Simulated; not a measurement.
Here is the system:

SrTiHO2:
```
SrTiHO2
1.0
    3.97649     0.00000     0.00000
    0.00000     3.97649     0.00000
    0.00000     0.00000     3.73946
Sr Ti O H
1 1 2 1
Cartesian
  0.00000   0.00000   0.00000
  1.98825   1.98825   1.86973
  1.98825   0.00000   1.86973
  0.00000   1.98825   1.86973
  1.98825   1.98825   0.00000
```
The run is spin-polarised, in the one order tried: ferromagnetic.

This is the r²SCAN-relaxed structure.

**Question.** All from r²SCAN in a plane-wave PAW code, unless another level is named. Estimate the Bader charges.

**Answer.** Sr +1.57, Ti +1.89, O -1.40, H -0.67 e.

Space group P4/mmm. The start of the workflow was typed in or built on a structure type; neither database checked (COD, Materials Project) lists it. Its standing as an ambient phase is unchecked. The cell was relaxed with r²SCAN under the symmetry of its start; whether a distortion lowers the energy is not shown. Spin order of the final state: ferromagnetic, the only order run, not a proven ground state. The cell computed holds one magnetic atom, so no antiferromagnetic order was within reach. Other orbital occupations within this spin state were not tried. No Hubbard U is applied.

Potentials: the earlier of the program's two PAW sets. The files were generated under PBE; for other functionals the program regenerates the frozen cores, and for LDA and PBEsol the local potential too.
